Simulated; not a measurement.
One crystal and one scan (frozen-phonon scan) at two levels, LDA (plane waves to 420 eV, PAW, scalar-relativistic) and PBE (plane waves to 420 eV, PAW, scalar-relativistic), each from its own relaxed cell and on its own mesh. The cell shown is that of LDA.

Relaxed MoP (WC type, space group P-6m2):

```yaml
crystal:
  lattice:
    - [3.19089, 0.00000, 0.00000]
    - [-1.59545, 2.76339, 0.00000]
    - [0.00000, 0.00000, 3.15703]
  atoms:
    - { symbol: Mo, position: [0.00000, 0.00000, 0.00000] }
    - { symbol: P, position: [0.66667, 0.33333, 0.50000] }
```

The atoms are displaced by Q × the pattern below (from a DFPT mode at Γ, largest move 1; Q in Å), at fixed cell.

| atom | x | y | z |
|---|---|---|---|
| Mo1 | 0.000 | 0.000 | -0.323 |
| P2 | 0.000 | 0.000 | 1.000 |

MoP is run without spin polarisation. MoP was relaxed with its symmetry unable to fall. With partly filled bands, energies and forces of such displacements shift with the k mesh and the smearing. Percentages come from the unrounded values.

Results of LDA:

- Lattice constant a (Å): 3.191
- Lattice constant c (Å): 3.157
- Relaxed volume (Å³/atom): 13.92
- Harmonic wavenumber from the curvature (finite differences) (cm⁻¹ (negative: imaginary)): 415
- Shape of the curve: a single well with its minimum at or next to zero displacement

What does PBE give for the same quantities?


```tsv
quantity	PBE	LDA − PBE
Lattice constant a (Å)	3.241	-0.050 (-1.5 %)
Lattice constant c (Å)	3.195	-0.038 (-1.2 %)
Relaxed volume (Å³/atom)	14.53	-0.61 (-4.2 %)
Harmonic wavenumber from the curvature (finite differences) (cm⁻¹ (negative: imaginary))	391	+24 (+6.1 %)
```

LDA gives the higher value for: harmonic wavenumber from the curvature. LDA gives the lower value for: lattice constant a; lattice constant c; relaxed volume. Both give the same shape of the curve: a single well with its minimum at or next to zero displacement.

(For displaced atoms, the force is minus the slope of the energy, and its curvature is a force constant, which sets phonon frequencies.)
